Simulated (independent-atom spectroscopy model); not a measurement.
Simulated: angle-resolved photoelectron peak ratio of a uniform film on a substrate, with effective attenuation lengths from TPP-2M inelastic mean free paths (nominal band gaps) corrected for elastic scattering by the single-scattering albedo, Dirac-Hartree-Slater cross sections, magic-angle geometry in the dipole approximation. Angles are from the surface normal. Film Pt (21.16 g/cm³) on SiC (3.21 g/cm³), photon energy 1486.7 eV, peaks Pt 4d5/2 (film) and C 1s (substrate).

Attenuation lengths: 1.00 nm for the film peak in the film, 1.02 nm for the substrate peak in the film and 2.32 nm in the substrate.

Q: The model is R = R∞·[1 − exp(−d/(L_f cos θ))]/exp(−d/(L_s cos θ)), with L_f and L_s the lengths of the film and substrate peaks in the film, and R∞ = 6.710 the ratio of the two bulk signals. How thick is the film?

| emission angle (°) | film/substrate ratio |
| --- | --- |
| 0 | 7.77 |
| 10 | 7.94 |
| 20 | 8.49 |
| 30 | 9.58 |
| 40 | 11.6 |
| 45 | 13.1 |
| 50 | 15.4 |
| 55 | 18.8 |

A: d = 0.78 nm. At normal emission 1 − exp(−d/L_f) = 0.540 and exp(−d/L_s) = 0.467, which gives R ≈ 7.77.
